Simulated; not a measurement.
LiCoS₂:
```
LiCoS2
1.0
    3.34506     0.00000     0.00000
   -1.67253     2.89690     0.00000
    0.00000     0.00000     5.46616
Li Co S
1 1 2
Direct
  0.00000   0.00000   0.50000
  0.00000   0.00000   0.00000
  0.66667   0.33333   0.20324
  0.33333   0.66667   0.79676
```

x, y and z are the axes in which the lattice vectors are written.

**Question.** Give the high-frequency dielectric tensor and the Born effective charge tensors of the independent atoms from DFPT, the unnamed program at the LDA level (PAW).

**Answer.** 
ε∞:
```
22.8  0.00  0.00
0.00  22.8  0.00
0.00  0.00  14.2
```
Z* of atom 1 (Li), rows: field, columns: displacement, in e:
```
1.01  0.00  0.00
0.00  1.01  0.00
0.00  0.00  1.97
```
Z* of atom 2 (Co), rows: field, columns: displacement, in e:
```
 1.16   0.00   0.00
 0.00   1.16   0.00
 0.00   0.00  -0.38
```
Z* of atom 3 (S), rows: field, columns: displacement, in e:
```
-1.08   0.00   0.00
 0.00  -1.08   0.00
 0.00   0.00  -0.79
```

Space group P-3m1. The first step of the workflow began from a Materials Project structure, measured or hypothetical; the Crystallography Open Database copy checked does not list it. Whether it is the stable phase at ambient conditions was not checked. The LDA relaxation kept the symmetry of its start; phonons on a q-mesh show no instability. No spin polarisation was allowed.

Potentials: the later of the program's two PAW sets.
